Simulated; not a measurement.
Input:

AlC2N:
Space group R3m, hexagonal axes (No. 160); a = 2.9376 Å, b = 2.9376 Å, c = 14.3472 Å, α = 90.00°, β = 90.00°, γ = 120.00°

```tsv
atom	site	symmetry	x	y	z
Al	3a	3m	0.0000	0.0000	0.0016
N	3a	3m	0.0000	0.0000	0.8688
C	3a	3m	0.0000	0.0000	0.4870
C	3a	3m	0.0000	0.0000	0.3925
```
(The calculation used a cell of 4 atoms; values per cell refer to that cell.)

This is the PBEsol-relaxed structure.

**Question.** All from PBEsol (plane waves, PAW), unless another level is named. Give the electronic character.

**Answer.** metallic (no gap).

**Question.** Give the density of states at the Fermi level.

**Answer.** 0.07 states/eV per atom (mean over ±0.08 eV).

**Question.** And the formation energy from the elements (no fitted shifts)?

**Answer.** 0.83 eV/atom.

The start of the workflow was typed in or built on a structure type; neither database checked (COD, Materials Project) lists it. Its standing as an ambient phase is unchecked. The PBEsol relaxation kept the symmetry of its start. At this level the phase is dynamically unstable (imaginary phonons). Its formation energy is positive at this level, so the cell may be metastable or incomplete. The references are the lowest solids computed at this level, not always the standard phases (solids in place of the gases).

Potentials: the earlier of the program's two PAW sets. The files were generated under PBE; for other functionals the program regenerates the frozen cores, and for LDA and PBEsol the local potential too.
